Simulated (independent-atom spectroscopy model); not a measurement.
**Data sheet for B₂O₃ from an independent-atom model**

Density 2.554 g/cm³ (from a cell in the Crystallography Open Database); formula mass 69.6 g/mol; mass fractions B 31.1 %, O 68.9 %.

**Core-loss edges.** Simulated for a thin specimen: atoms × partial cross section (first Born approximation, Dirac-Hartree-Slater continuum), single scattering, no white lines or giant resonances. Listed are K, p, d and f edges from 35 to 3200 eV; where a pair is split by more than 0.35 of the window only the lower edge is given, and overlap of windows is ignored.

Conditions: 200 keV beam, collection semi-angle 20 mrad, window 100 eV.

| edge (eV) | assignment | relative intensity | cross section (b) |
| --- | --- | --- | --- |
| 188 | B K | 100.0 | 12500 |
| 532 | O K | 21.1 | 1750 |

**Photoelectron survey.** Peak areas are calculated for a homogeneous solid (computed cross sections, dipole angular factors, TPP-2M paths, tabulated binding energies of the elements, no chemical shifts). The TPP-2M gap parameter is set to 0, which shortens the paths if the solid is an insulator. Listed are full shells bound by more than 14 eV, with kinetic energy above 150 eV and area above 1 % of the strongest (a doublet is listed only if both partners pass the cuts on binding and kinetic energy, and then whole if its stronger partner passes 1 %); Auger lines and the 2s levels of N, O and F are left out, and shallow levels are bands in real solids.

Conditions: photon energy 1486.7 eV, 54.7° between source and analyser.

Peaks as binding energy (eV) (assignment, relative intensity): 188.0 (B 1s, 14.0), 532.0 (O 1s, 100.0).

**Photon attenuation.** Calculated by the mixture rule from the Elam, Ravel and Sieber tables (narrow beam).

```
hν (keV)  μ/ρ (cm²/g)  half-value layer (mm)  photo (%)  coherent (%)  incoherent (%)
    4.04        68.16                 0.0398       99.0           0.9             0.1
   8.048        8.592                  0.316       95.3           3.3             1.4
      15        1.416                   1.92       80.9           8.8            10.2
    15.3        1.343                   2.02       80.1           9.1            10.8
      30       0.3247                   8.36       37.4          13.5            49.1
      40       0.2339                   11.6       20.2          11.4            68.4
   140.5       0.1352                   20.1        0.6           1.9            97.6
     300       0.1044                   26.0        0.1           0.5            99.4
     356      0.09778                   27.8        0.0           0.4            99.5
```
